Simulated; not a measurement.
How far is this TaAl3N4 from the hull?

Computed with DFT PBE, scalar-relativistic, plane waves, PAW. All cells share a 420 eV cutoff and Γ-centred k meshes spaced at most about 0.3 Å⁻¹ (about 0.25 or finer for metals, 2π included). No spin polarisation.

Formation energies are uncorrected and refer to the elements' standard structures at the same level (N₂ as a molecule).

These are static total energies at zero pressure. Spin–orbit coupling, which can matter for Ta, is left out.

The competitors are the elements and 10 reference phases of this chemical system (from databases or known types, among them AlN, Ta2Al, Ta2N, Ta3N, Ta3N5, Ta4N3, Ta4N5, Ta5N6), relaxed at the same level; other known phases may be missing.

The candidate was reached from: Ta and Al ordered on rock salt sites.

```cif
data_structure
_symmetry_space_group_name_H-M 'I4/mmm'
_symmetry_Int_Tables_number 139
_cell_length_a 4.2009
_cell_length_b 4.2009
_cell_length_c 8.4221
_cell_angle_alpha 90.000
_cell_angle_beta 90.000
_cell_angle_gamma 90.000
_cell_volume 148.63
loop_
_atom_site_label
_atom_site_type_symbol
_atom_site_symmetry_multiplicity
_atom_site_Wyckoff_symbol
_atom_site_fract_x
_atom_site_fract_y
_atom_site_fract_z
_atom_site_occupancy
Ta1 Ta 2 a 0.00000 0.00000 0.00000 1
Al1 Al 2 b 0.50000 0.50000 0.00000 1
Al2 Al 4 d 0.50000 0.00000 0.25000 1
N1 N 4 e 0.50000 0.50000 0.23372 1
N2 N 4 c 0.00000 0.50000 0.00000 1
```

**Question.** Is it stable, and against what?

**Answer.** Not stable. Its formation energy is -0.841 eV/atom. The lowest competing mixture at this composition is this:

```json
{"phase": "AlN", "space group": "P6_3mc (No. 186)", "source": "COD", "share of atoms": "0.7500", "ΔE_f (eV/atom)": "-1.368"}
{"phase": "TaN", "space group": "P-62m (No. 189)", "source": "Materials Project", "share of atoms": "0.2500", "ΔE_f (eV/atom)": "-1.164"}
```

The mixture lies at -1.317 eV/atom, and the candidate lies 0.48 eV/atom above it. The candidate matches no cell in the subsets of the Crystallography Open Database and the Materials Project at hand. A phase this far over the hull is unlikely to be made.
